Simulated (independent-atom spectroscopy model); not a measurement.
Simulated: angle-resolved photoelectron peak ratio of a uniform film on a substrate, with effective attenuation lengths from TPP-2M inelastic mean free paths (nominal band gaps) corrected for elastic scattering by the single-scattering albedo, Dirac-Hartree-Slater cross sections, magic-angle geometry in the dipole approximation. Angles are from the surface normal. Film ZrO₂ (5.05 g/cm³) on MgO (3.58 g/cm³), photon energy 9251.7 eV, peaks Zr 2s (film) and Mg 1s (substrate).

Attenuation lengths: 8.99 nm for the film peak in the film, 10.4 nm for the substrate peak in the film and 12.8 nm in the substrate.

Problem. The model is R = R∞·[1 − exp(−d/(L_f cos θ))]/exp(−d/(L_s cos θ)), with L_f and L_s the lengths of the film and substrate peaks in the film, and R∞ = 1.501 the ratio of the two bulk signals. How thick is the film?

| emission angle (°) | film/substrate ratio |
| --- | --- |
| 0 | 0.210 |
| 10 | 0.214 |
| 20 | 0.225 |
| 30 | 0.245 |
| 40 | 0.279 |
| 45 | 0.304 |
| 50 | 0.337 |
| 55 | 0.381 |

Solution. d = 1.2 nm. At normal emission 1 − exp(−d/L_f) = 0.125 and exp(−d/L_s) = 0.891, which gives R ≈ 0.210.
